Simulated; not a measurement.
According to the unnamed program at the r²SCAN level (PAW), TaN in the rock salt structure (Fm-3m) relaxes to a = 4.396 Å. Ta has 6 nearest neighbours from 2.20 Å (octahedral); N has 6 nearest neighbours from 2.20 Å (octahedral). Its formation energy from the elements is -0.96 eV/atom, with no fitted shifts.

Electronic character: metallic (no gap). Gap from r²SCAN with spin–orbit coupling: none (metallic).

The bulk modulus is 3520 kbar. The relaxed-ion elastic constants in GPa are C11 = 763, C12 = 146, C44 = 56.9. The elastic constants imply a Debye temperature near 429 K. The highest mode at Γ lies at 394 cm⁻¹. Bader charges are Ta +1.95, N -1.95 e.

This is a known high-temperature phase of the composition, computed here at zero pressure and temperature. The cell was relaxed with r²SCAN under the symmetry of its start; its stability against distortions is not shown here. No spin polarisation was allowed. As this level gives no gap, shear constants depend on the k-mesh and smearing (Fermi–Dirac, 0.1 eV here). As this level gives no gap, phonon frequencies hold no LO–TO term and depend on the k-mesh and smearing (Fermi–Dirac, 0.1 eV here). The references are the lowest solids computed at this level, not always the standard phases (solids in place of the gases). Scalar-relativistic: spin–orbit coupling is off unless named, which matters more the heavier the elements.

Potentials: the earlier of the program's two PAW sets. The files were generated under PBE; for other functionals the program regenerates the frozen cores, and for LDA and PBEsol the local potential too.
